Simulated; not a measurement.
GaN (rock salt), relaxed with r²SCAN (plane waves, PAW): a = 4.2169 Å, b = 4.2169 Å, c = 4.2169 Å, α = 90.00°, β = 90.00°, γ = 90.00°.

```
Quantity              Value
--------------------  -----
gap (eV)               1.16
B₀ by P(V) fit (GPa)    243
```

### Question
The same phase is relaxed and computed with HSE06 in the same code. What are the cell and these values now?

### Answer
a = 4.2091 Å, b = 4.2091 Å, c = 4.2091 Å, α = 90.00°, β = 90.00°, γ = 90.00°.

* **gap (eV)**: 1.94
* **B₀ by P(V) fit (GPa)**: 250

Not the usual ambient phase: GaN, rock salt. All cells were relaxed under the symmetry of their starts (and spin orders); stability against distortions was not tested throughout. Spin–orbit coupling is left out wherever it is not named.

Potentials: the later of the program's two PAW sets.

The program is a plane-wave DFT code.
